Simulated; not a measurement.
Relaxed MoSe₂ (2H-MoS2 type, space group P6_3/mmc):

```
CELL_PARAMETERS angstrom
      3.22780     0.00000     0.00000
     -1.61390     2.79535     0.00000
      0.00000     0.00000    12.34694
ATOMIC_POSITIONS crystal
  Mo 0.33333 0.66667 0.25000
  Mo 0.66667 0.33333 0.75000
  Se 0.33333 0.66667 0.61470
  Se 0.66667 0.33333 0.11470
  Se 0.66667 0.33333 0.38530
  Se 0.33333 0.66667 0.88530
```

In this cell atom 6 (Se, nearest neighbour Mo at 2.503 Å; its periodic images, 3.2 Å or more away, move with it) is moved by s along Cartesian [110], unit vector (0.707, 0.707, 0.000); all other atoms and the cell stay fixed.

The numbers are results of PBEsol-D3(BJ) (plane waves to 420 eV, PAW, scalar-relativistic), not measurements. k mesh 9×9×3 (Γ-centred), Fermi-Dirac smearing 0.05 eV. E stands for the smeared free energy. MoSe2 is run without spin polarisation. MoSe2 was relaxed with its symmetry unable to fall. The zero of ΔE is the undisplaced structure.

```
s (Å)   ΔE (meV/cell)
------  -------------
-0.500       withheld
-0.400            787
-0.300            435
-0.200            189
-0.100             46
0.000               0
0.100              43
0.200             168
0.300             363
0.400             616
0.500             914
```

**Question.** Fit a polynomial form (powers 2, 3, 4) to the given rows and predict ΔE at s = -0.500.

**Answer.** Least squares on the 10 given rows: ΔE = (4492)·s² + (-1335)·s³ + (-674.4)·s⁴, in meV/cell with s in Å; root-mean-square residual 0.2 meV/cell. At -0.500 the fit gives 1248 meV/cell; the calculation gives 1245 meV/cell, so the extrapolation is off by 3 (+0.2 %). The quadratic term alone would give 1123 meV/cell.

(For displaced atoms, the force is minus the slope of the energy, and its curvature is a force constant, which sets phonon frequencies.)
